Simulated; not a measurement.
**What DFT gives for NiSb**

```
CELL_PARAMETERS angstrom
0.00000 2.81630 2.81630
2.81630 0.00000 2.81630
2.81630 2.81630 0.00000
ATOMIC_POSITIONS crystal
Ni 0.00000 0.00000 0.00000
Sb 0.25000 0.25000 0.25000
```

The numbers come from plane-wave PAW DFT: r2SCAN, no spin polarisation, 500 eV, 10×10×10 Γ-centred k points, fermi-dirac occupations (width 0.1 eV). Nothing was relaxed.

Q: Which element gives electrons and which takes them?

A: Bader charges in e: Ni -0.22, Sb +0.22. In the mean Sb gives up most and Ni takes most, against the order of Pauling's electronegativities.

Q: Are the atoms at rest?

A: The forces vanish by the symmetry of the sites.

Q: What do density and ELF say about some of the short contacts?

A: Ni–Sb at 2.44 Å: least valence density 0.50 e/Å³ and ELF 0.45 there. These are pseudo-fields; inside the PAW spheres they differ from the all-electron ones.

Q: What does the stress say?

A: The pressure is 1.1 GPa (compression positive), so with the atoms held at these fractions the cell would first expand.

Q: Metal or insulator?

A: It is a metal, with about 1.7 states/eV a cell as the mean within 0.25 eV of the Fermi level, mostly Sb p (47 %) and Ni d (43 %).

Q: Is it stable against the elements?

A: 0.22 eV an atom against the elements' usual phases (free molecules for gases, crystals otherwise, with no correction for O₂ or N₂), so at this geometry it isn't bound against them. Relaxing would lower it.

Origin: a known structure type with other elements, at an estimated volume, so it need not be a known compound. Caveats: no spin polarisation, so a magnetic state may lie lower.

Timing: the run behind this (2 atoms in its input) took 24 s of wall time on one thread (processor not recorded). The program was a development build.
